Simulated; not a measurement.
The relaxed structure here is a generated cell of BN: the first start was made by a random draw of sites in a space group, and the end was not matched to a known phase here, so it may be hypothetical. Known forms of BN include space group No. 186, 194, 216.

One stationary structure of BN. Space group I4mm (No. 107). Computed with PBEsol (plane waves to 420 eV, PAW, scalar-relativistic).

```cif
data_BN
_chemical_formula_sum 'B1 N1'
_space_group_name_H-M_alt 'P 1'
_space_group_IT_number 1
_cell_length_a 2.62027
_cell_length_b 2.62027
_cell_length_c 2.62027
_cell_angle_alpha 126.249
_cell_angle_beta 126.249
_cell_angle_gamma 79.480
loop_
_space_group_symop_operation_xyz
  'x, y, z'
loop_
_atom_site_label
_atom_site_type_symbol
_atom_site_fract_x
_atom_site_fract_y
_atom_site_fract_z
_atom_site_occupancy
B1 B 0.99844 0.99844 0.00000 1
N1 N 0.37522 0.37522 0.00000 1
```

```yaml
volume_per_atom: 5.65 Å³
density: 3.64 g/cm³
band_gap: no gap (metallic)
Density of states at the Fermi level: about 0.070 states/eV/atom (0.05 eV Fermi–Dirac broadening, 27×27×27 k-mesh)
shortest_distances: B–N 1.52 Å; B–B 2.37 Å; N–N 2.37 Å
k-mesh: 27×27×27
```

No spin polarisation in the result.

The run could not lower the symmetry of its start; a shaken copy of this end point relaxes with PBEsol to F-43m (No. 216), 1.33 eV/atom lower.
